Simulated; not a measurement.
# Structures of K$_{3}$Al: which is lowest?

Plane-wave DFT with scalar-relativistic PAW potentials, cutoff 500 eV, Γ-centred meshes chosen by cell and gap, Gaussian smearing with energies taken to zero width. Every cell was relaxed (cell and atoms) in a run of its own, within the symmetry of its start. Functional: r2SCAN.

Relaxed structures (starts from databases or built by putting these elements on another compound's sites):
A. P6_3/mmc, 8 atoms in the computed cell, a = 8.137 Å, c = 6.562 Å; sites (symmetry × multiplicity) Al -6m2 × 2, K mm2 × 6; start: built
B. Pm-3m, 4 atoms in the computed cell, a = 5.711 Å; sites (symmetry × multiplicity) Al m-3m × 1, K 4/mm.m × 3; start: built

**Question.** Rank them by energy. Could pressure change the order?

**Answer.**
```csv
structure,group,E − E(lowest) (meV/atom),V (Å³/atom),gap on mesh (eV)
A,P6_3/mmc,0.0,47.03,0.00
B,Pm-3m,28.1,46.56,0.00
```

A is lowest, 28 meV/atom under B. The two lowest differ in volume by under 3 %, too little for a first-order estimate of what pressure does to that pair (other pairs aren't weighed here); with rigid cells even 3 % in favour of the higher one would need about 3 GPa. Other structures may lie lower than all of these, and vibrations aren't counted.

Cost: of two timed runs behind this (r2SCAN cell relaxation; inputs of 4 to 8 atoms), the shorter needed 40 s of wall time and the longer 76 s, on 1 to 2 threads of Arm Neoverse V1 or virtual AMD Turin (Zen 5). The hosts were shared, so the times are rough. The program was a development build.
